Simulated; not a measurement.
A relaxed cell of ScF3 (Pm-3m (No. 221)), relaxed on a k-mesh at least as fine as the one used below. Calculation: PBEsol (plane waves to 420 eV, PAW, scalar-relativistic). Γ-centred k-mesh 7×7×4 on the run's cell (coarser than for final values), Fermi–Dirac smearing 0.05 eV.

```yaml
crystal:
  lattice:
    - [3.31768, 0.00000, 0.00000]
    - [0.00000, 3.31768, 0.00000]
    - [0.00000, 0.00000, 6.63536]
  atoms:
    - { symbol: F, position: [0.50000, 0.50000, 0.00000] }
    - { symbol: F, position: [0.50000, 0.50000, 0.50000] }
    - { symbol: F, position: [0.00000, 0.50000, 0.25000] }
    - { symbol: F, position: [0.00000, 0.50000, 0.75000] }
    - { symbol: F, position: [0.50000, 0.00000, 0.25000] }
    - { symbol: F, position: [0.50000, 0.00000, 0.75000] }
    - { symbol: Sc, position: [0.00000, 0.00000, 0.00000] }
    - { symbol: Sc, position: [0.00000, 0.00000, 0.50000] }
```

The atoms are displaced by (Å):

```json
[
 {"atom": "F1", "ux": "-0.137", "uy": "-0.106", "uz": "-0.035"},
 {"atom": "F2", "ux": "-0.042", "uy": "0.006", "uz": "0.101"},
 {"atom": "F3", "ux": "0.118", "uy": "0.100", "uz": "-0.006"},
 {"atom": "F4", "ux": "0.023", "uy": "0.045", "uz": "-0.207"},
 {"atom": "F5", "ux": "-0.028", "uy": "0.077", "uz": "0.031"},
 {"atom": "F6", "ux": "0.051", "uy": "0.028", "uz": "-0.042"},
 {"atom": "Sc7", "ux": "-0.034", "uy": "0.076", "uz": "-0.085"},
 {"atom": "Sc8", "ux": "-0.170", "uy": "-0.086", "uz": "0.160"}
]
```

**Question.** What forces (eV/Å) and pressure result?

**Answer.** 
```
atom     Fx     Fy     Fz
----  -----  -----  -----
F1     0.60   0.36  -0.80
F2     0.95   0.33  -1.79
F3    -1.96   0.32  -0.54
F4    -0.48  -0.32   2.42
F5     1.24  -0.48  -0.32
F6    -0.06  -0.36   1.41
Sc7    0.08   0.29   3.18
Sc8   -0.38  -0.13  -3.55
```

Pressure +7.1 GPa.

**Question.** Estimate the energy cost of the displacement in the harmonic approximation and compare with the calculation.

**Answer.** For a harmonic well ΔE = −½ Σ F·u = 0.964 eV a cell, or 121 meV/atom. The calculated energy relative to the undisplaced cell is +0.105 eV/atom, so anharmonic terms matter at this amplitude.

The undisplaced cell is probably no minimum: from this displacement the run went on to Pmn2₁ (No. 31), 0.632 eV/atom below it.

No spin polarisation in the result.
